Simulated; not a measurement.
ZrSe (CsCl type), relaxed with PBE (plane waves, PAW): a = b = c = 3.3583 Å, α = β = γ = 90.00°.

```
Property              Result
--------------------  ------
ΔH_f (eV/atom)         -1.14
B₀ by P(V) fit (GPa)     121
```

Task: The same phase is relaxed and computed with PBEsol in the same code. What are the cell and these values now?

Result: a = 3.3133 Å, b = 3.3133 Å, c = 3.3133 Å, α = 90.00°, β = 90.00°, γ = 90.00°.

- ΔH_f (eV/atom): -1.25
- B₀ by P(V) fit (GPa): 135

Constructed cells (a structure type filled with these elements, in neither database checked): ZrSe, CsCl type. All cells were relaxed under the symmetry of their starts (and spin orders); stability against distortions was not tested throughout. Rows with no word on spin ran without spin polarisation. Spin–orbit coupling is left out wherever it is not named.

Potentials: the earlier of the program's two PAW sets. The files were generated under PBE; for other functionals the program regenerates the frozen cores, and for LDA and PBEsol the local potential too.

The program is a plane-wave DFT code.

Formation energies count from the lowest solids of the elements computed at the same level, not from gases.
